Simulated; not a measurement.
From a trial cell to the properties of RaAg (CsCl-type structure)

Computed with an electronic-structure code (plane waves, PAW, 600 eV cutoff): PBEsol, scalar-relativistic, no spin polarisation, Γ-centred 8×8×8 mesh, 0.05 eV Gaussian smearing. The datasets are the program's generated set soft_2.

The cell came from substitution into a structure type; no database entry of this phase was matched, which doesn't show that none exists.

The start:

```
CELL_PARAMETERS angstrom
4.32931 0.00000 0.00000
0.00000 4.32931 0.00000
0.00000 0.00000 4.32931
ATOMIC_POSITIONS crystal
Ra 0.00000 0.00000 0.00000
Ag 0.50000 0.50000 0.50000
```

The first steps of the search for zero pressure:

```
run   level  k-mesh        kind  V (Å³/atom)  P (GPa)  gap on the mesh (eV)
  1  PBEsol   8×8×8  fixed cell        40.57     -2.8                 metal
```

(1) At which volume does PBEsol reach zero pressure?

Answer:

(1) 35.03 Å³/atom, about 13.7 % under the start.

The steps that followed:

```
run   level  k-mesh        kind  V (Å³/atom)  P (GPa)  E − E(final) (meV/atom)  gap on the mesh (eV)
  2  PBEsol   8×8×8  fixed cell        39.83     -2.5                     42.1                 metal
  3  PBEsol   8×8×8  fixed cell        37.83     -1.7                     15.7                 metal
  4  PBEsol   8×8×8  fixed cell        35.94     -0.6                      1.7                 metal
  5  PBEsol   8×8×8  fixed cell        35.03      0.0                      0.0                 metal
```

The final structure (symmetry read at 0.01 Å). The structure is cubic, space group Pm-3m (No. 221). Conventional cell: a = 4.123 Å, b = 4.123 Å, c = 4.123 Å, α = 90.00°, β = 90.00°, γ = 90.00°. Ra (site symmetry m-3m) has 8 Ag at 3.57 Å as nearest neighbours. Ag (site symmetry m-3m) has 8 Ra at 3.57 Å as nearest neighbours. (Neighbours are counted to 15 % beyond the shortest distance.)

```tsv
atom	site	symmetry	x	y	z
Ra	1a	m-3m	0.0000	0.0000	0.0000
Ag	1b	m-3m	0.5000	0.5000	0.5000
```

- At the final geometry the gap, band path included, is zero (metallic).
- The equation of state gives B0 = 26 GPa.
- Against the elements' standard states, run alike and uncorrected, the formation energy is -0.10 eV/atom.
- The runs in the table took roughly 0.5 core-minutes.

**Reading the result.**

With 39 valence electrons in the calculation's cell and no magnetic order, the bands, two electrons each, can't all be full or empty: band theory demands a metal.

No spin–orbit coupling, a notable omission for heavy elements.
